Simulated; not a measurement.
Monolayer Nb₂NO₂ (M2XT2 MXene (hcp sites)-type, P-3m1 in the vacuum cell, 5 atoms) under equal strain ε along x and y, atoms relaxed, the unnamed program at the r²SCAN+D4 level (PAW). Strained cells keep size and symmetry, so buckling is not allowed; words on stability below refer to the unstrained layer.

```csv
ε (%),tension xx (N/m)
-4,-23.23
-2,-10.81
0,0.00
2,9.35
4,?
```

Q: Fit the shown tensions and predict the withheld one.

A: A parabola gives σ = 0.02 + 504.4ε + (-1919)ε² N/m, whose slope estimates C11 + C12. At ε = 0.04 that is 17.13 N/m. The run itself gave 17.28 N/m.

The layer was typed in or built on a layer type; whether it exists free-standing was not checked. The r²SCAN+D4 relaxation kept the symmetry of its start; whether a distortion lowers the energy is not shown. The workflow began spin-polarised and lost its moments.

Potentials: the later of the program's two PAW sets.
